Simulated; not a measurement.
**Field gradients at the nuclei in Na₂TiSi₄O₁₁**

The cell is a computed structure from the Materials Project (it need not be an observed phase).

Space group I4/m (No. 87); a = 10.8862, c = 7.9014 Å.

| site | Wyckoff | site symmetry | x | y | z |
| --- | --- | --- | --- | --- | --- |
| Na | 8h | m.. | 0.3174 | 0.6339 | 0.0000 |
| Ti | 4e | 4.. | 0.0000 | 0.0000 | 0.2438 |
| Si | 16i | 1 | 0.4879 | 0.8085 | 0.6925 |
| O15 | 16i | 1 | 0.4505 | 0.6775 | 0.7686 |
| O16 | 16i | 1 | 0.3679 | 0.9015 | 0.6903 |
| O20 | 8h | m.. | 0.4579 | 0.1961 | 0.5000 |
| O27 | 2b | 4/m.. | 0.0000 | 0.0000 | 0.5000 |
| O35 | 2a | 4/m.. | 0.0000 | 0.0000 | 0.0000 |

One atom of each set is listed; the run and its k-mesh use a cell of 36 atoms with edges of 8.65, 8.65, 8.65 Å.

All values are calculated (DFT, r2SCAN, plane waves and PAW, scalar-relativistic, 500 eV cutoff, Γ-centred 3×3×3 k-points, Fermi–Dirac smearing 0.02 eV), not measured.

Conventions: |V_zz| ≥ |V_yy| ≥ |V_xx|, η = (V_xx − V_yy)/V_zz, C_Q = eQV_zz/h.

²³Na: I = 3/2, Q = 104.0 mb; ⁴⁷Ti: I = 5/2, Q = 302.0 mb; O-17: I = 5/2, Q = -25.58 mb. Nuclear quadrupole moments: year-2017 set (Pyykkö).

Question: Which values are expected at the nuclei?

Answer: 

| site | atoms | first shell | V_zz (10²¹ V/m²) | η | C_Q (MHz) |
| --- | --- | --- | --- | --- | --- |
| Na | 4 | 7 O at 2.38–2.71 Å | 1.15 | 0.16 | 2.88 |
| Ti | 2 | 6 O at 1.93–2.02 Å | -4.62 | 0.00 | -33.7 |
| Si | 8 | 4 O at 1.60–1.65 Å | -2.81 | 0.30 | – |
| O15 | 8 | 1 Si at 1.60 Å, 1 Ti at 2.02 Å, angle 139°; also 2 Na at 2.38–2.71 Å | 5.84 | 0.23 | -3.61 |
| O16 | 8 | 2 Si at 1.65 Å, angle 139°; also 1 Na at 2.54 Å | 8.78 | 0.38 | -5.43 |
| O20 | 4 | 2 Si at 1.63 Å, angle 137° | 8.39 | 0.43 | -5.19 |
| O27 | 1 | 2 Ti at 2.02 Å, angle 180°; also 4 Na at 2.46 Å | 3.94 | 0.00 | -2.44 |
| O35 | 1 | 2 Ti at 1.93 Å, angle 180° | 1.10 | 0.00 | -0.683 |

An axis of threefold or higher order runs through Ti, O27 and O35, so V_zz lies along it and η is zero. 

Si has no stable isotope with a ground-state quadrupole moment in the table, so no C_Q is given.

At this cell the r2SCAN pressure is -5 GPa, so with r2SCAN the cell would shrink if it were relaxed. The entry's cell may itself be off. The largest force is 0.4 eV/Å, so the atoms aren't at the calculated equilibrium and relaxing them would move these values.

Hardware: 1 thread of Intel Xeon Platinum 8488C (Sapphire Rapids) (x86_64; 4 cores open to the job, memory cap 2.5 GiB, no GPU), a shared host with a load of 0.2 a core. Wall time 69 s, CPU time 69 s, peak memory 2.1 GiB.
